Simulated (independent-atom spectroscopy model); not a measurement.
## Neutron scattering length density of YbCuSb

Material: YbCuSb, density 9.076 g/cm³ (from a DFT-relaxed cell). Computed from tabulated neutron scattering lengths and cross sections; absorption goes as the wavelength, and magnetic scattering is left out.

Wavelength 1.798 Å.

```
Scattering length density                                : 3.92 × 10⁻⁶ Å⁻²
Critical q                                               : 0.0140 Å⁻¹
Absorption coefficient                                   : 0.663 cm⁻¹
Incoherent coefficient                                   : 0.0694 cm⁻¹
N × coherent cross section (no crystal structure)        : 0.470 cm⁻¹
1/e length, absorption and incoherent                    : 13.6 mm
X-ray scattering length density at Cu Kα (rₑNΣf₁, Henke) : 60.5 × 10⁻⁶ Å⁻²
```
